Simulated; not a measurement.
TiPbO₃:
Space group P4mm (No. 99); a = 3.8551 Å, b = 3.8551 Å, c = 4.0538 Å, α = 90.00°, β = 90.00°, γ = 90.00°

```tsv
atom	site	symmetry	x	y	z
Ti	1b	4mm	0.5000	0.5000	0.5724
Pb	1a	4mm	0.0000	0.0000	0.1063
O	2c	2mm.	0.0000	0.5000	0.5001
O	1b	4mm	0.5000	0.5000	0.0112
```

Relaxed with LDA.

Task: Give the optical modes at the zone centre with their infrared and Raman activity from DFPT, DFT-LDA with PAW potentials.

Result: Transverse frequencies, without the LO–TO term; a row sums one degenerate level.

| ω (cm⁻¹) | degeneracy | IR ((D/Å)²/amu) | Raman (Å⁴/amu) | activity | symmetry |
|---|---|---|---|---|---|
| 79 | 2 | 41.54 | 73 | IR+Raman | E |
| 143 | 1 | 8.45 | 95 | IR+Raman | A1 |
| 191 | 2 | 82.80 | 260 | IR+Raman | E |
| 274 | 2 | 0.61 | 160 | IR+Raman | E |
| 281 | 1 | 0.00 | 120 | Raman | B1 |
| 341 | 1 | 24.33 | 160 | IR+Raman | A1 |
| 510 | 2 | 32.60 | 440 | IR+Raman | E |
| 627 | 1 | 28.13 | 1400 | IR+Raman | A1 |

Task: How high does the top mode go among those that the LO–TO term moves?

Result: 689 cm⁻¹ for q along x, 689 cm⁻¹ for q along y, 776 cm⁻¹ for q along z.

The LDA relaxation kept the symmetry of its start; phonons on a q-mesh show no instability. No spin polarisation was allowed. Scalar-relativistic: spin–orbit coupling is off unless named, which matters more the heavier the elements.

Potentials: the earlier of the program's two PAW sets. The files were generated under PBE; for other functionals the program regenerates the frozen cores, and for LDA and PBEsol the local potential too.
